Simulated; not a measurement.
Formation energies at 0 K from plane-wave PAW r²SCAN, against the elements in the same set-up, with no fitted corrections:

```csv
phase,ΔH_f (eV/atom)
"VPt2, Immm (V on 2a, Pt on 4i)",-0.602
"VPt3, Cu3Au type",-0.528
```

Question: Is VPt, L1₀ or tetragonal B2 stable against these phases and the elements? Estimate its formation energy too.

Answer: Its ΔH_f is -0.616 eV/atom. The lowest competing mixture is 0.75 VPt2 + 0.25 V (fractions of atoms) at -0.452 eV/atom, so it lies 164 meV/atom below it and is stable within this set. The full set behind this holds at least three quarters of the ordered compounds of these elements in the selection from the Crystallography Open Database that was checked; others could change the result.

Spin orders computed, not proven ground states: VPt3, Cu3Au type ferromagnetic. Standing as an ambient phase not checked: VPt, L1₀ or tetragonal B2; VPt2, Immm (V on 2a, Pt on 4i); VPt3, Cu3Au type. Began spin-polarised and lost the moments: VPt, L1₀ or tetragonal B2. All cells were relaxed under the symmetry of their starts (and spin orders); stability against distortions was not tested throughout. Rows with no word on spin ran without spin polarisation. Scalar-relativistic: spin–orbit coupling is off unless named, which matters more the heavier the elements.

Potentials: the later of the program's two PAW sets.

Formation energies count from the lowest solids of the elements computed at the same level, not from gases.
